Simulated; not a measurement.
Y:
```
Y
1.0
    0.00000     2.45089     2.45089
    2.45089     0.00000     2.45089
    2.45089     2.45089     0.00000
Y
1
Direct
  0.00000   0.00000   0.00000
```

Relaxed with LDA. Special points in fractions of this cell's reciprocal vectors: Γ (0.000, 0.000, 0.000); X (0.500, 0.000, 0.500); U (0.625, 0.250, 0.625); K (0.375, 0.375, 0.750); L (0.500, 0.500, 0.500); W (0.500, 0.250, 0.750).

Task: List the band energies nearest the Fermi level at these points for plane-wave PAW LDA.

Result: In eV from the Fermi level; about four levels below and three above (degenerate sets whole), none deeper than 8.9 eV; points with the same levels are listed once.

| k | below | above |
|---|---|---|
| Γ | -4.86 | 1.83 1.83 1.83 |
| X | -2.00 -1.10 | 2.58 5.77 6.25 6.25 |
| U | -1.17 -0.54 | 1.28 3.87 5.45 |
| L | -2.12 | 0.99 1.63 1.63 |
| W | -0.88 | 0.30 0.30 2.81 |

Space group Fm-3m (fcc (Cu type)). The first step of the workflow began from a Materials Project structure, measured or hypothetical; the Crystallography Open Database files this formula in space group No. 225, but the cells were not matched. It is not the phase usual at ambient conditions (space group No. 194). The LDA relaxation kept the symmetry of its start; its stability against distortions is not shown here. No spin polarisation was allowed. Scalar-relativistic: spin–orbit coupling is off unless named, which matters more the heavier the elements.

Potentials: the earlier of the program's two PAW sets. The files were generated under PBE; for other functionals the program regenerates the frozen cores, and for LDA and PBEsol the local potential too.
